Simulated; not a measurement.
BrGe:
```xyz
4
Lattice="4.2346 0.0000 0.0000 -2.1173 3.6673 0.0000 0.0000 0.0000 37.0000" Properties=species:S:1:pos:R:3 pbc="T T F"
Ge     0.0000     2.4448    18.1548
Ge     2.1173     1.2224    18.8452
Br     0.0000     2.4448    15.8111
Br     2.1173     1.2224    21.1889
```
The layer is periodic in x and y and isolated along z.

Relaxed with PBE.

Q: All from the unnamed program at the PBE level (PAW), unless another level is named. Give the electronic character.

A: a zero-gap semimetal without spin–orbit coupling: the highest filled and lowest empty bands touch at Γ, at the Fermi level.

Q: Give the work function.

A: 5.74 eV.

Q: And the gap with spin–orbit coupling?

A: about 0.17 eV on the mesh and path.

Space group P-3m1 (capped honeycomb (chair)-type). The layer was typed in or built on a layer type; whether it exists free-standing was not checked. The PBE relaxation kept the symmetry of its start; its stability against distortions is not shown here. The touching at Γ is a degeneracy that spin–orbit coupling lifts. The order and gap of bands this close can change with the functional. Spin–orbit coupling is left out wherever it is not named.

Potentials: the later of the program's two PAW sets.
